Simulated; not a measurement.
Si (diamond), relaxed and computed with several functionals (plane waves, PAW).

| functional | a (Å) | gap (eV) | B₀ by P(V) fit (GPa) |
|---|---|---|---|
| r²SCAN | 5.444 | 0.77 | 96.9 |
| LDA | 5.402 | 0.44 | 96.5 |
| HSE06 | 5.440 | 1.14 | 98.3 |
| PBE | 5.470 | 0.61 | 88.7 |

All cells were relaxed under the symmetry of their starts (and spin orders); stability against distortions was not tested throughout.

Potentials: the earlier of the program's two PAW sets. The files were generated under PBE; for other functionals the program regenerates the frozen cores, and for LDA and PBEsol the local potential too.

The program is a plane-wave DFT code.
